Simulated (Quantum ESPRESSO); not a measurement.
```xyz
10
Lattice="2.8417 0.0000 0.0000 -1.4208 2.4610 0.0000 0.0000 0.0000 9.7468" Properties=species:S:1:pos:R:3 pbc="T T T"
Be     0.0000     1.6406     0.8050
Be     1.4208     0.8203     8.9418
Be     1.4208     0.8203     5.6784
Be     0.0000     1.6406     4.0684
Be     0.0000     0.0000     2.4367
Be     0.0000     0.0000     7.3101
N      0.0000     0.0000     0.0000
N      0.0000     0.0000     4.8734
N      0.0000     1.6406     2.4367
N      1.4208     0.8203     7.3101
```
The cell was made here from a computed Materials Project entry: Be1 and its equivalents moved by 0.04 Å along (0.00, 0.00, 1.00), space group kept. The parent is Be3N2 in P6₃/mmc; whether this form has been observed was not checked. Stability against distortions was not tested.

A lattice sum over point charges, one formal value an element (Be +2, N -3), with no Sternheimer factor, costs far less than a self-consistent run. Taken along the main axis of each site's self-consistent tensor, it gives:

```json
[
 {"site": "Be1 (atoms 1, 2, 3, 4)", "V along that axis, point charges (a.u.)": "-0.083"},
 {"site": "Be2 (atoms 5, 6)", "V along that axis, point charges (a.u.)": "0.225"},
 {"site": "N2 (atoms 9, 10)", "V along that axis, point charges (a.u.)": "0.067"}
]
```

How do the values of a PBE PAW density (pw.x of a modified build of Quantum ESPRESSO, JTH datasets) with the all-electron reconstruction of Petrilli and co-workers compare?


```csv
site,"Vzz, PAW (a.u.)",PAW over point charges
Be1,-0.050,0.6
Be2,0.158,0.7
N2,0.187,2.8
```
  Cores are frozen. Against all-electron runs on small test molecules, this scheme's |Vzz| missed by under 1 % on N. Be had no test against all-electron runs.
